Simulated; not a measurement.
YN (rock salt, space group No. 225), a = b = c = 4.906 Å, α = β = γ = 90.00°; the cell used has 2 atoms.

Relaxed with PBE.

**Question.** Give the optical modes at the zone centre with their infrared activity from DFPT, the unnamed program at the PBE level (PAW).

**Answer.** Transverse frequencies, without the LO–TO term; a row sums one degenerate level.

```csv
ω (cm⁻¹),degeneracy,IR ((D/Å)²/amu),activity,symmetry
160,3,118.16,IR,T1u
```

**Question.** How high does the top mode go among those that the LO–TO term moves?

**Answer.** 499 cm⁻¹ for q along x.

Space group Fm-3m (rock salt). The PBE relaxation kept the symmetry of its start; phonons on a q-mesh show no instability. The run is not spin-polarised.

Potentials: the later of the program's two PAW sets.
